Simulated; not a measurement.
# Energy ranking of SnIr₃ structures

These are results of DFT PBE, scalar-relativistic, plane waves, PAW, not measurements. All cells share a 420 eV cutoff and Γ-centred k meshes spaced at most about 0.3 Å⁻¹ (about 0.25 or finer for metals, 2π included). Spin is collinear in cells that carry moments; the others ran without spin or lost their moments.

The zero of energy is the elements' standard structures at the same level; no fitted shifts are applied. The references include grey tin.

These are static total energies at zero pressure. Only the structures computed here compete, so a lower one can exist. These runs have no spin–orbit coupling, which can matter for Ir. The magnetic state reached may not be the lowest.

Invented guesses and database cells were relaxed alike, and ends that match in structure, energy and magnetic state were merged. ΔE counts from the first row. Coordination counts all near atoms (those within 1.25 times the shortest distance at each site; a slash parts the counts of unlike sites). The ends were matched against large subsets of the Crystallography Open Database and the Materials Project, so a missing match doesn't prove that a structure is unreported.

| # | reached from | type and space group | atoms | Å³/atom | coordination | ΔE (meV/atom) | gap on mesh (eV) | moments | in databases |
| --- | --- | --- | --- | --- | --- | --- | --- | --- | --- |
| 1 | a Materials Project cell | Ni3Sn (D0_19), P6_3/mmc (No. 194) | 8 | 15.9 | Sn 12, Ir 12 | 0 | 0.00 | none | Materials Project |
| 2 | random cell | P-4m2 (No. 115) | 4 | 17.7 | Sn 8, Ir 8 | 395 | 0.00 | none | no match |
| 3 | random cell | R-3m (No. 166) | 4 | 26.0 | Sn 6, Ir 6 | 945 | 0.00 | parallel, 0.2 μB | no match |
| 4 | random cell | Li3N, P6/mmm (No. 191) | 4 | 23.1 | Sn 8, Ir 2/6 | 1616 | 0.00 | parallel, 0.6 μB | no match |

The lowest: Space group P6_3/mmc (No. 194), hexagonal, a = 5.683 Å, c = 4.541 Å. Sn has 12 Ir at 2.83–2.84 Å; Ir has 8 Ir at 2.77–2.91 Å and 4 Sn at 2.83–2.84 Å. Its energy over the elements is +0.09 eV/atom. The separate elements lie lower, so it is unstable against them. Materials Project cells can be hypothetical, and an observed structure of this formula, if there is one, may be missing.

```xyz
8
Lattice="5.6829 0.0000 0.0000 -2.8415 4.9216 0.0000 0.0000 0.0000 4.5409" Properties=species:S:1:pos:R:3 pbc="T T T"
Sn    2.8415    1.6405    1.1352
Sn    0.0000    3.2810    3.4056
Ir    1.3848    0.7995    3.4056
Ir    4.2982    0.7995    3.4056
Ir    2.8415    3.3226    3.4056
Ir    1.4567    4.1221    1.1352
Ir   -1.4567    4.1221    1.1352
Ir    0.0000    1.5990    1.1352
```

The second: Space group P-4m2 (No. 115), tetragonal, a = 2.805 Å, c = 8.990 Å. Around Sn lie 4 Ir at 2.73 Å and 4 Sn at 2.80 Å; around Ir on a site of symmetry 2mm lie 2 Ir at 2.57 Å, 2 Sn at 2.73 Å and 4 Ir at 2.80 Å; around Ir on a site of symmetry -4m2 lie 4 Ir at 2.57 Å and 4 Ir at 2.80 Å. Counting all near atoms, the first has Sn 12, Ir 12 and the second has Sn 8, Ir 8. Cells relaxed within their symmetry can be saddle points.

```
CELL_PARAMETERS angstrom
2.80492 0.00000 0.00000
0.00000 2.80492 0.00000
0.00000 0.00000 8.99049
ATOMIC_POSITIONS crystal
Sn 0.00000 0.00000 0.00000
Ir 0.00000 0.50000 0.73948
Ir 0.50000 0.00000 0.26052
Ir 0.00000 0.00000 0.50000
```

Some types were kept out of the candidates beforehand, so the set may lack a known form.
